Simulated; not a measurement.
ZnCo3C:
```xyz
5
Lattice="3.6839 0.0000 0.0000 0.0000 3.6839 0.0000 0.0000 0.0000 3.6839" Properties=species:S:1:pos:R:3 pbc="T T T"
Zn     0.0000     0.0000     0.0000
Co     0.0000     1.8419     1.8419
Co     1.8419     0.0000     1.8419
Co     1.8419     1.8419     0.0000
C      1.8419     1.8419     1.8419
```
The run started spin-polarised and ended ferromagnetic.

Relaxed with PBEsol. Special points in fractions of this cell's reciprocal vectors: Γ (0.000, 0.000, 0.000); X (0.000, 0.500, 0.000); M (0.500, 0.500, 0.000); R (0.500, 0.500, 0.500).

Problem. List the band energies nearest the Fermi level at these points for the unnamed program at the PBEsol level (PAW).

Solution. In eV from the Fermi level; about four levels below and three above (degenerate sets whole), none deeper than 8.9 eV; points with the same levels are listed once.

| k | below | above |
|---|---|---|
| Γ ↑ | -0.74 -0.74 -0.74 -0.18 -0.18 -0.18 | 0.01 3.99 4.94 4.94 4.94 |
| X ↑ | -1.04 -1.04 -0.92 -0.68 -0.18 | 0.79 0.79 4.03 |
| M ↑ | -1.15 -1.15 -0.97 -0.49 | 0.22 0.51 0.51 |
| R ↑ | -0.44 -0.44 -0.19 -0.19 -0.19 | 2.51 2.51 2.51 |
| Γ ↓ | -0.96 -0.96 -0.48 -0.48 -0.48 | 0.27 0.27 0.27 |
| X ↓ | -0.73 -0.73 -0.67 -0.12 | 0.27 1.07 1.07 |
| M ↓ | -0.75 -0.74 -0.59 -0.22 | 0.44 0.96 0.96 |
| R ↓ | -1.41 -1.41 -1.41 -0.18 -0.18 | 0.34 0.34 0.34 |

Space group Pm-3m (anti-perovskite). The workflow started from a Materials Project entry (that database holds measured and hypothetical structures alike); the Crystallography Open Database copy checked does not list it. Whether it is the stable phase at ambient conditions was not checked. The PBEsol relaxation kept the symmetry of its start; its stability against distortions is not shown here. Spin order of the final state: ferromagnetic, the only order run, not a proven ground state.

Potentials: the later of the program's two PAW sets.
